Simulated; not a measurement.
A hypothetical structure of ScAl3, relaxed from a randomly generated symmetric cell. The real compound takes the much denser L1₂ (Cu3Au) type instead. These are PBEsol (plane waves to 420 eV, PAW, scalar-relativistic) values and carry that method's errors.

```cif
data_Al3Sc
_chemical_formula_sum 'Al3 Sc1'
_space_group_name_H-M_alt 'P 1'
_space_group_IT_number 1
_cell_length_a 5.38987
_cell_length_b 5.38987
_cell_length_c 5.38987
_cell_angle_alpha 90.000
_cell_angle_beta 90.000
_cell_angle_gamma 90.000
loop_
_space_group_symop_operation_xyz
  'x, y, z'
loop_
_atom_site_label
_atom_site_type_symbol
_atom_site_fract_x
_atom_site_fract_y
_atom_site_fract_z
_atom_site_occupancy
Al1 Al 0.50000 0.00000 0.00000 1
Al2 Al 0.00000 0.50000 0.00000 1
Al3 Al 0.00000 0.00000 0.50000 1
Sc1 Sc 0.00000 0.00000 0.00000 1
```

**Question.** Find the space group and the Wyckoff positions (tolerance 0.01 Å).

**Answer.** Space group Pm-3m (No. 221); a = b = c = 5.3899 Å, α = β = γ = 90.00°

| atom | site | symmetry | x | y | z |
|---|---|---|---|---|---|
| Al | 3d | 4/mm.m | 0.0000 | 0.0000 | 0.5000 |
| Sc | 1a | m-3m | 0.0000 | 0.0000 | 0.0000 |

This is the ReO3 type.

**Question.** Give the shortest distances between elements (the closest pairs, up to four, under 3.6 Å).

**Answer.** Al–Sc 2.69 Å.

The volume per atom is 39.14 Å³ and the band gap comes out as no gap (metallic). The density of states at the Fermi level is about 2.3 states/eV/atom (0.05 eV Fermi–Dirac broadening, 9×9×9 k-mesh).

No spin polarisation in the result. A magnetic state may lie lower.

The run could not lose the symmetry of its start.

All atoms sit on sites fixed by symmetry, so only the cell could relax.
